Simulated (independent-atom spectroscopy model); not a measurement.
## X-ray reflectivity of Ag / Co / Zr / SnO₂ / GaN

Model calculation of the specular X-ray reflectivity by Parratt recursion with Névot-Croce roughness and Henke factors; no beam divergence or background; θ is the grazing angle of incidence, not 2θ. Photon energy 8047.8 eV; layers from the top.

| layer | density (g/cm³) | thickness (nm) | roughness of its top (nm) |
| --- | --- | --- | --- |
| Ag | 9.64 | 47 | 0.24 |
| Co | 8.09 | 4.06 | 0.52 |
| Zr | 6.47 | 1.67 | 0.56 |
| SnO₂ | 6.45 | 27.9 | 0.56 |
| GaN | 6.15 | substrate | 0.11 |

```
θ (°)  log₁₀ R
 0.06    -0.01
 0.07    -0.01
 0.08    -0.02
 0.09    -0.02
  0.1    -0.02
 0.11    -0.02
 0.12    -0.02
 0.13    -0.03
 0.14    -0.03
 0.15    -0.03
 0.16    -0.03
 0.17    -0.03
 0.18    -0.04
 0.19    -0.04
  0.2    -0.04
 0.21    -0.05
 0.22    -0.05
 0.23    -0.05
 0.24    -0.05
 0.25    -0.06
 0.26    -0.06
 0.27    -0.07
 0.28    -0.07
 0.29    -0.07
  0.3    -0.08
 0.31    -0.08
 0.32    -0.09
 0.33    -0.10
 0.34    -0.11
 0.35    -0.12
 0.36    -0.13
 0.37    -0.14
 0.38    -0.16
 0.39    -0.18
  0.4    -0.22
 0.41    -0.27
 0.42    -0.35
 0.43    -0.45
 0.44    -0.55
 0.45    -0.67
 0.46    -0.78
 0.47    -0.83
 0.48    -0.89
 0.49    -0.99
  0.5    -1.09
 0.51    -1.14
 0.52    -1.15
 0.53    -1.18
 0.54    -1.26
 0.55    -1.38
```

The reflectivity stays below one half from 0.42° on. Away from its ends the grid shows no minima deeper than 0.02 in log₁₀ R, and log₁₀ R is -1.4 at 0.55°.
